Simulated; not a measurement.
Input:

MoC:
Space group Pm-3m (No. 221); a = b = c = 4.171 Å, α = β = γ = 90.00°

| atom | site | symmetry | x | y | z |
|---|---|---|---|---|---|
| Mo | 3c | 4/mm.m | 0.0000 | 0.5000 | 0.5000 |
| C | 3d | 4/mm.m | 0.0000 | 0.0000 | 0.5000 |

This is the PBEsol-relaxed structure.

All from DFT-PBEsol with PAW potentials, unless another level is named. Give the electronic character.

metallic (no gap).

And the formation energy from the elements (no fitted shifts)?

0.69 eV/atom.

Predict the density of states at the Fermi level.

0.59 states/eV per atom (mean over ±0.08 eV).

Give the gap with spin–orbit coupling.

none (metallic).

The start of the workflow was typed in or built on a structure type; neither database checked (COD, Materials Project) lists it. Its standing as an ambient phase is unchecked. Symmetry was held in the PBEsol relaxation; phonons show weakly imaginary modes. No spin polarisation was allowed. Its formation energy is positive at this level, so the cell may be metastable or incomplete. The references are the lowest solids computed at this level, not always the standard phases. Scalar-relativistic: spin–orbit coupling is off unless named, which matters more the heavier the elements.

Potentials: the earlier of the program's two PAW sets. The files were generated under PBE; for other functionals the program regenerates the frozen cores, and for LDA and PBEsol the local potential too.
